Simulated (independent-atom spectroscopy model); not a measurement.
Peak areas are calculated for a homogeneous solid (computed cross sections, dipole angular factors, TPP-2M paths, tabulated binding energies of the elements, no chemical shifts). The TPP-2M gap parameter is set to 0, which shortens the paths if the solid is an insulator. The tabulated P 2p energy lies about 5 eV above that of elemental phosphorus, near the values of phosphates. Listed are full shells bound by more than 14 eV, with kinetic energy above 150 eV and area above 1 % of the strongest (a doublet is listed only if both partners pass the cuts on binding and kinetic energy, and then whole if its stronger partner passes 1 %); Auger lines and the 2s levels of N, O and F are left out, and shallow levels are bands in real solids. Conditions: photon energy 1486.7 eV, 54.7° between source and analyser; density 7.167 g/cm³.

Problem. Which composition gives this spectrum?

```
binding energy (eV)  relative intensity
               22.0                 4.9
               32.0                 1.7
               58.3                 8.6
               63.7                 4.4
               97.0                 4.0
              127.7                34.4
              133.0                23.9
              135.3                 4.8
              136.2                 2.4
              189.3                 6.9
              257.0                20.9
              284.0                 9.6
              360.0                 7.8
              368.3                54.8
              374.0                37.7
              573.0                36.6
              603.8                17.8
              719.0                11.9
             1127.5               100.0
             1158.6                65.6
```

In this model the signal per atom, relative to the largest, is 1.00 for the peak at 1127.5, 0.548 for the peak at 368.3, 0.0694 for the peak at 189.3.

A. EuAgP
B. Eu₂Ag₂P
C. Eu₂Ag₃P
D. Eu₂Ag₃P₂

Solution. A. Assignments: 22.0 Eu 5p, 32.0 Eu 5s, 58.3 Ag 4p3/2, 63.7 Ag 4p1/2, 97.0 Ag 4s, 127.7 Eu 4d5/2, 133.0 Eu 4d3/2, 135.3 P 2p3/2, 136.2 P 2p1/2, 189.3 P 2s, 257.0 Eu 4p3/2, 284.0 Eu 4p1/2, 360.0 Eu 4s, 368.3 Ag 3d5/2, 374.0 Ag 3d3/2, 573.0 Ag 3p3/2, 603.8 Ag 3p1/2, 719.0 Ag 3s, 1127.5 Eu 3d5/2, 1158.6 Eu 3d3/2. Intensity over signal per atom gives Eu 100.0/1.00 ≈ 100, Ag 54.8/0.548 ≈ 100, P 6.9/0.0694 ≈ 100, in the ratio 1 : 1 : 1.
